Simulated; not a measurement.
The relaxed structure here is a generated cell of AlFe: the first start was made by placing the elements on the sites of a structure type, and the end was not matched to a known phase here, so it may be hypothetical. Known forms of AlFe include space group No. 221.

One stationary structure of AlFe. Calculation: PBE (plane waves to 420 eV, PAW, scalar-relativistic).

```xyz
4
Lattice="1.3279 -4.6147 0.0000 1.3279 4.6147 0.0000 0.0000 0.0000 4.1871" Properties=species:S:1:pos:R:3 pbc="T T T"
Al     1.3279    -3.7838     3.1403
Al     1.3279     3.7838     1.0468
Fe     1.3279    -1.3668     3.1403
Fe     1.3279     1.3668     1.0468
```

Problem. Find the space group and the Wyckoff positions (tolerance 0.01 Å).

Solution. Space group Cmcm (No. 63); a = 2.656 Å, b = 9.229 Å, c = 4.187 Å, α = β = γ = 90.00°

```
atom  site  symmetry       x       y       z
----  ----  --------  ------  ------  ------
Al      4c       m2m  0.0000  0.0900  0.7500
Fe      4c       m2m  0.0000  0.6481  0.2500
```

Problem. Give the shortest distances between elements (the closest pairs, up to four, under 3.6 Å).

Solution. Al–Fe 2.42 Å; Al–Al 2.66 Å; Fe–Fe 2.66 Å.

| Item | Value |
|---|---|
| Volume per atom | 12.83 Å³ |
| Density | 5.36 g/cm³ |
| Band gap | zero (metallic) |
| Magnetic moment | net 0.82 μB/atom, ferromagnetic |

Spin state reached: ferromagnetic (net 0.82 μB/atom), from parallel starting moments; other spin orders were not run from this start.

The run could not lower the symmetry of its start; a shaken copy of this end point relaxes with PBE to Pm-3m (No. 221), 0.16 eV/atom lower.
